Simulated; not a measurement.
# Te5Mo and its competing phases

Computed with DFT PBE, scalar-relativistic, plane waves, PAW. Settings: cutoff 420 eV, Γ-centred meshes spaced at most about 0.3 Å⁻¹, and about 0.25 Å⁻¹ or finer for metals (2π included), Gaussian smearing. No spin polarisation.

The zero of energy is the elements' standard structures at the same level; no fitted shifts are applied.

These are static total energies at zero pressure. Weakly bound directions are ill-defined at this level, which has no dispersion term (Te5Mo P-62m, Te2Mo P6_3/mmc). Spin–orbit coupling, which can matter for Te, is left out. The reference form of Te is held partly by dispersion forces, which this level lacks.

The competitors are the elements and 2 reference phases of this chemical system (from databases or known types: Te2Mo, Te4Mo3), relaxed at the same level; other known phases may be missing.

The candidate was reached from: MgZn5 type (P-62m).

```yaml
crystal:
  lattice:
    - [8.34310, 0.00000, 0.00000]
    - [-4.17155, 7.22534, 0.00000]
    - [0.00000, 0.00000, 3.25866]
  atoms:
    - { symbol: Te, position: [0.00000, 0.25886, 0.50000] }
    - { symbol: Te, position: [0.74114, 0.74114, 0.50000] }
    - { symbol: Te, position: [0.25886, 0.00000, 0.50000] }
    - { symbol: Te, position: [0.66667, 0.33333, 0.00000] }
    - { symbol: Te, position: [0.33333, 0.66667, 0.00000] }
    - { symbol: Mo, position: [0.00000, 0.00000, 0.00000] }
```

The lowest competing mixture at this composition:

| phase | space group | source | share of atoms | ΔE_f (eV/atom) |
| --- | --- | --- | --- | --- |
| Te | - | element | 0.5000 | 0.000 |
| Te2Mo | P6_3/mmc (No. 194) | Materials Project | 0.5000 | -0.267 |

Task: What are the hull's energy here, the candidate's formation energy and its margin?

Result: The hull lies at -0.134 eV/atom, the weighted sum of the last column. The candidate has 0.223 eV/atom, which is 0.36 eV/atom above it. The candidate matches no cell in the subsets of the Crystallography Open Database and the Materials Project at hand. A phase this far over the hull is unlikely to be made.
